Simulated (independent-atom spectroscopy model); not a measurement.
# Data sheet for Rh from an independent-atom model

Density 12.41 g/cm³ (nominal value); formula mass 103 g/mol; mass fractions Rh 100.0 %.

**X-ray optical constants.** Calculated from Henke scattering factors for independent atoms, n = 1 − δ + iβ; rough below about 100 eV and near edges. The attenuation length counts photoabsorption alone, and no critical angle is given where β exceeds 0.3 δ.

```tsv
hν (eV)	δ	β	attenuation length (μm)	critical angle (°)
91.84	1.249e-01	3.118e-02	0.0345	28.6
113	7.014e-02	7.138e-03	0.122	21.5
159	2.723e-02	4.156e-03	0.149	13.4
183.3	1.947e-02	4.226e-03	0.127	11.3
676.8	3.323e-03	2.521e-03	0.0578	–
929.7	2.129e-03	9.578e-04	0.111	–
2293.2	3.605e-04	4.650e-05	0.925	1.54
2360	3.381e-04	4.200e-05	0.995	1.49
6403.8	5.510e-05	6.555e-06	2.35	0.601
12600	1.404e-05	5.261e-07	14.9	0.304
```

The total electron density is 3.27 per Å³.

**Photon attenuation.** Computed as the mass-weighted sum of elemental attenuation coefficients from the Elam tables.

| hν (keV) | μ/ρ (cm²/g) | half-value layer (mm) | photo (%) | coherent (%) | incoherent (%) |
| --- | --- | --- | --- | --- | --- |
| 8.048 | 188.4 | 0.00296 | 98.4 | 1.6 | 0.0 |
| 17.48 | 23.21 | 0.0241 | 94.0 | 5.6 | 0.4 |
| 26 | 48.14 | 0.0116 | 98.2 | 1.6 | 0.2 |
| 30 | 33.30 | 0.0168 | 97.8 | 1.8 | 0.3 |
| 50 | 8.447 | 0.0661 | 95.3 | 3.3 | 1.4 |
| 82.2 | 2.200 | 0.254 | 89.1 | 5.5 | 5.4 |
| 150 | 0.4917 | 1.14 | 69.2 | 8.5 | 22.3 |
| 200 | 0.2742 | 2.04 | 53.7 | 9.0 | 37.4 |
| 300 | 0.1485 | 3.76 | 31.2 | 7.7 | 61.2 |
| 593 | 0.08098 | 6.90 | 9.5 | 3.7 | 86.7 |

**Electron mean free paths.** Computed with TPP-2M (inelastic) and free-atom Dirac partial waves (elastic, transport); the effective attenuation length for overlayers is L = λ(1 − 0.738 ω) with albedo ω = λ/(λ + λ_tr). The TPP-2M gap parameter is set to 0, which shortens the paths if the solid is an insulator. Both formulas are extrapolated above 2 keV.

TPP-2M valence count per formula unit: 9; free-electron plasmon energy 30.0 eV.

```csv
energy (eV),inelastic λ (nm),elastic (nm),transport (nm),albedo,attenuation length (nm)
200,0.504,0.263,0.735,0.407,0.353
300,0.623,0.327,0.901,0.409,0.435
500,0.856,0.424,1.33,0.392,0.608
703,1.08,0.499,1.85,0.369,0.786
3000,3.25,1.04,11.1,0.226,2.71
7820,7.11,1.84,45.4,0.135,6.40
8000,7.24,1.87,47.0,0.134,6.53
10000,8.73,2.14,65.7,0.117,7.98
```

**Photoelectron survey.** Peak areas are calculated for a homogeneous solid (computed cross sections, dipole angular factors, TPP-2M paths, tabulated binding energies of the elements, no chemical shifts). The TPP-2M gap parameter is set to 0, which shortens the paths if the solid is an insulator. At this photon energy non-dipole terms are ignored and TPP-2M is extrapolated. Listed are full shells bound by more than 14 eV, with kinetic energy above 150 eV and area above 1 % of the strongest (a doublet is listed only if both partners pass the cuts on binding and kinetic energy, and then whole if its stronger partner passes 1 %); Auger lines and the 2s levels of N, O and F are left out, and shallow levels are bands in real solids.

Conditions: photon energy 5414.7 eV, 54.7° between source and analyser.

Peaks as binding energy (eV) (assignment, relative intensity): 47.3 (Rh 4p3/2, 4.1), 50.5 (Rh 4p1/2, 2.3), 81.4 (Rh 4s, 3.4), 307.2 (Rh 3d5/2, 7.4), 311.9 (Rh 3d3/2, 5.3), 496.5 (Rh 3p3/2, 24.9), 521.3 (Rh 3p1/2, 13.7), 628.1 (Rh 3s, 16.5), 3004.0 (Rh 2p3/2, 100.0), 3146.0 (Rh 2p1/2, 53.0), 3412.0 (Rh 2s, 41.1).
